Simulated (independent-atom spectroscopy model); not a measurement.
## X-ray reflectivity of ZnSe / GaAs

Model calculation of the specular X-ray reflectivity by Parratt recursion with Névot-Croce roughness and Henke factors; no beam divergence or background; θ is the grazing angle of incidence, not 2θ. Photon energy 6930.3 eV; layers from the top.

```csv
layer,density (g/cm³),thickness (nm),roughness of its top (nm)
ZnSe,5.09,5.73,0.46
GaAs,5.32,substrate,0.43
```

(θ (°), log₁₀ R): (0.100, -0.01), (0.150, -0.02), (0.200, -0.02), (0.250, -0.03), (0.300, -0.05), (0.350, -0.13), (0.400, -0.87), (0.450, -1.29), (0.500, -1.60), (0.550, -1.84), (0.600, -2.03), (0.650, -2.20), (0.700, -2.34), (0.750, -2.47), (0.800, -2.60), (0.850, -2.71), (0.900, -2.82), (0.950, -2.93), (1.000, -3.04), (1.050, -3.16), (1.100, -3.27), (1.150, -3.38), (1.200, -3.49), (1.250, -3.59), (1.300, -3.69), (1.350, -3.78), (1.400, -3.87), (1.450, -3.95), (1.500, -4.02), (1.550, -4.09), (1.600, -4.15), (1.650, -4.21), (1.700, -4.28), (1.750, -4.34), (1.800, -4.41), (1.850, -4.49), (1.900, -4.57), (1.950, -4.65), (2.000, -4.73), (2.050, -4.82)

The reflectivity stays below one half from 0.4° on. Away from its ends the grid shows no minima deeper than 0.02 in log₁₀ R, and log₁₀ R is -4.8 at 2.05°.
